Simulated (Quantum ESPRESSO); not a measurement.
```yaml
crystal:
  lattice:
    - [3.81668, 0.00000, 0.00000]
    - [0.00000, 3.81668, 0.00000]
    - [0.00000, 0.00000, 6.90281]
  atoms:
    - { symbol: Ca, position: [0.00000, 0.50000, 0.80213] }
    - { symbol: Ca, position: [0.50000, 0.00000, 0.19787] }
    - { symbol: H, position: [0.50000, 0.50000, 0.00000] }
    - { symbol: H, position: [0.00000, 0.00000, 0.00000] }
    - { symbol: Cl, position: [0.50000, 0.00000, 0.65284] }
    - { symbol: Cl, position: [0.00000, 0.50000, 0.34716] }
```
The cell was made here from a computed Materials Project entry: Ca1 and its equivalents moved by 0.04 Å along (0.00, 0.00, -1.00), space group kept. The parent is CaHCl in P4/nmm; whether this form has been observed was not checked. Stability against distortions was not tested.

A lattice sum over point charges, one formal value an element (Ca +2, H -1, Cl -1), with no Sternheimer factor, costs far less than a self-consistent run. Taken along the main axis of each site's self-consistent tensor, it gives:

| site | V along that axis, point charges (a.u.) |
|---|---|
| Ca (atoms 1, 2) | -0.001 |
| Cl (atoms 5, 6) | -0.012 |

How do the values of the PAW reconstruction of the field gradient on a scalar-relativistic PBE ground state (a modified build of Quantum ESPRESSO, JTH datasets) compare?


| site | Vzz, PAW (a.u.) | PAW over point charges |
|---|---|---|
| Ca | 0.080 | – |
| Cl | -0.199 | 16 |
  Cores are frozen. Against all-electron runs on small test molecules, this scheme's |Vzz| missed by −3 to −9 % on Cl. Ca had no test against all-electron runs.
